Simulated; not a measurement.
**AuCu3-type PaRu3**

The computed numbers are results of PBEsol, scalar-relativistic (collinear spin) in a plane-wave PAW code at 420 eV, 8×8×8 k-mesh, Gaussian smearing of 0.05 eV; PAW files: the program's generated set soft_2.

```
Pa Ru
1.0
     3.98725    0.00000    0.00000
     0.00000    3.98725    0.00000
     0.00000    0.00000    3.98725
Pa Ru
1 3
Direct
  0.00000 0.00000 0.00000
  0.00000 0.50000 0.50000
  0.50000 0.50000 0.00000
  0.50000 0.00000 0.50000
```

The start was a prototype's sites filled with these elements, not a measured cell.

Magnetic state: non-magnetic, site spin moments none.

The cell is relaxed to zero pressure at this level.

Path: Γ–X–M–Γ–R–X | R–M, with Γ = (0.000, 0.000, 0.000), X = (0.000, 0.500, 0.000), M = (0.500, 0.500, 0.000), R = (0.500, 0.500, 0.500) in reciprocal vectors of the calculation's cell.

Question: Is it a metal or an insulator, and if it has a gap, where are the band edges on this path?

Answer: A metal: bands cross the Fermi level.

Bands as a text map, energy in eV from the Fermi level (dashes), each leg drawn with the same width, + spin up, o spin down, # both:
```
  5.57 |####  ####   ##   ## ##    #      ##       ##
  5.14 | # ##       #   #  ## # #   ### #   #######  
  4.71 |    ##      #### ###   # #######    ####   ##
  4.29 |  #  ######### ## ##      ## #######  # ###  
  3.86 |   #      ##### ##     ##      ###         ##
  3.43 |    # #  ## ## #  #      #        #       #  
  3.00 |     #######    #       ##################   
  2.57 |   #################   ####   ######   ######
  2.14 |########    ####################   ##########
  1.71 |####    #          ###########    # ####     
  1.29 |####     #        #### #  ########  #####    
  0.86 |  ###     #      ###  #    #   #       ###   
  0.43 |#### ##### ##   ##########    #   ##    ###  
  0.00 |--##--##--##-#######---#--#-#--###-##-----###
 -0.43 |    ###### ##  ####     #  # # #  ## ##  #   
 -0.86 |     ########## ###     ###   ######   #  ###
 -1.29 |   #################   ######################
 -1.71 |###   #   ######## #####  ########  ####### #
 -2.14 |   #   ############       ###### ####### ####
 -2.57 |    ## ######### #       ### ##   ##  #######
 -3.00 |      ######    #        #     #####     # # 
 -3.43 |     ##############     # #    #####    #  ##
 -3.86 |    # ######   ####    ### #### ######## ##  
 -4.29 |  #######        ###  ## #     #####    ##   
 -4.71 |######           ## ### ###   ##       ##    
 -5.14 |   #              ##   #   ###      ####     
 -5.57 |### #               ####                     
 -6.00 |  ##               #                         
        Γ      X      M      Γ      R      XR       M
```

The calculation's cell holds 61 valence electrons, an odd number. Without magnetic order each band takes two, so one stays part-filled and the crystal must be a metal. (Only strong correlation, outside this picture, could make a Mott insulator of it.)

For elements this heavy, spin–orbit coupling would shift levels and gaps; it isn't included here. The starting moments died out; a magnetic state reached from other starts isn't excluded.

Time and hardware: the run behind this (4 atoms in its input, 2 SCF iterations) needed 14 s on 4 threads (processor not recorded). The program was a development build.
